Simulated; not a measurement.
The relaxed structure here is a generated cell of CdTe: the first start was made by placing the elements on the sites of a structure type, and the end was not matched to a known phase here, so it may be hypothetical. Known forms of CdTe include space group No. 216.

A relaxed structure of CdTe. Method: r2SCAN (plane waves to 500 eV, PAW, scalar-relativistic).

```xyz
4
Lattice="4.3773 0.0000 0.0000 0.0000 4.3773 0.0000 0.0000 0.0000 7.3642" Properties=species:S:1:pos:R:3 pbc="T T T"
Te     0.0000     2.1886     0.0000
Te     2.1886     0.0000     3.6821
Cd     0.0000     0.0000     1.8410
Cd     0.0000     0.0000     5.5231
```

Question: Determine the symmetry and give the standard cell with its independent sites.

Answer: Space group P4₂/mmc (No. 131); a = b = 4.377 Å, c = 7.364 Å, α = β = γ = 90.00°

```csv
atom,site,symmetry,x,y,z
Te,2c,mmm.,0.0000,0.5000,0.0000
Cd,2e,-4m2,0.0000,0.0000,0.2500
```

Question: Give the shortest distances between elements (the closest pairs, up to four, under 3.6 Å).

Answer: Cd–Te 2.86 Å.

- Volume per atom: 35.28 Å³
- Band gap: zero (metallic)
- Density of states at the Fermi level: about 0.31 states/eV/atom (0.05 eV Fermi–Dirac broadening, 11×11×7 k-mesh)

No spin polarisation in the result.

The run could not lose the symmetry of its start, so the end can be a saddle point.

All atoms sit on sites fixed by symmetry, so only the cell could relax.
